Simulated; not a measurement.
**MgS3 and its competing phases**

Level of theory: DFT PBE, scalar-relativistic, plane waves, PAW. Settings: cutoff 420 eV, Γ-centred meshes spaced at most about 0.3 Å⁻¹, and about 0.25 Å⁻¹ or finer for metals (2π included), Gaussian smearing. No spin polarisation.

The zero of energy is the elements' standard structures at the same level; no fitted shifts are applied.

All energies are static (0 K, no zero-point motion). The reference form of S is held partly by dispersion forces, which this level lacks.

The competitors are the elements and 3 reference phases of this chemical system (from databases or known types: MgS, MgS2, MgS3), relaxed at the same level; other known phases may be missing.

The candidate was reached from: random cell.

```cif
data_structure
_symmetry_space_group_name_H-M 'P-6m2'
_symmetry_Int_Tables_number 187
_cell_length_a 4.3747
_cell_length_b 4.3747
_cell_length_c 5.1505
_cell_angle_alpha 90.000
_cell_angle_beta 90.000
_cell_angle_gamma 120.000
_cell_volume 85.36
loop_
_atom_site_label
_atom_site_type_symbol
_atom_site_symmetry_multiplicity
_atom_site_Wyckoff_symbol
_atom_site_fract_x
_atom_site_fract_y
_atom_site_fract_z
_atom_site_occupancy
Mg1 Mg 1 f 0.66667 0.33333 0.50000 1
S1 S 1 c 0.33333 0.66667 0.00000 1
S2 S 1 e 0.66667 0.33333 0.00000 1
S3 S 1 d 0.33333 0.66667 0.50000 1
```

The lowest competing mixture at this composition:

```json
{"phase": "S", "space group": "-", "source": "element", "share of atoms": "0.5000", "ΔE_f (eV/atom)": "-0.0011"}
{"phase": "MgS", "space group": "Fm-3m (No. 225)", "source": "textbook type", "share of atoms": "0.5000", "ΔE_f (eV/atom)": "-1.444"}
```

The lowest database cell of S (-0.0011) lies slightly below the reference, hence the non-zero entry.

Problem. What are the hull's energy here, the candidate's formation energy and its margin?

Solution. The hull lies at -0.723 eV/atom, the weighted sum of the last column. The candidate has -0.237 eV/atom, which is 0.49 eV/atom above it. The candidate matches no cell in the subsets of the Crystallography Open Database and the Materials Project at hand. The margin is far too high for a likely synthesis.
